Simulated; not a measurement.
FeSi in space group P2_13 (No. 198; Fe on 4a, Si on 4a) at seven volumes, DFT-PBEsol with PAW potentials, atoms relaxed at each in a fixed cubic cell. One row is withheld.

| V (Å³/atom) | P (GPa) |
|---|---|
| 9.712 | 28.06 |
| 10.032 | 17.09 |
| 10.352 | 7.83 |
| 10.672 | 0.00 |
| 10.992 | ? |
| 11.313 | -12.08 |
| 11.633 | -16.65 |

Fit the shown pressures and predict the withheld one.

Third-order Birch–Murnaghan: P = (3/2)B₀(x^(7/2) − x^(5/2))[1 + (3/4)(B′ − 4)(x − 1)] with x = (V₀/V)^(2/3). Least squares on the six rows gives V₀ = 10.673 Å³/atom, B₀ = 237.6 GPa, B′ = 4.76. At V = 10.992, x = 0.9806 and P = -6.52 GPa. The run itself gave -6.57 GPa.

The PBEsol relaxation kept the symmetry of its start. The workflow began spin-polarised and lost its moments.

Potentials: the later of the program's two PAW sets.
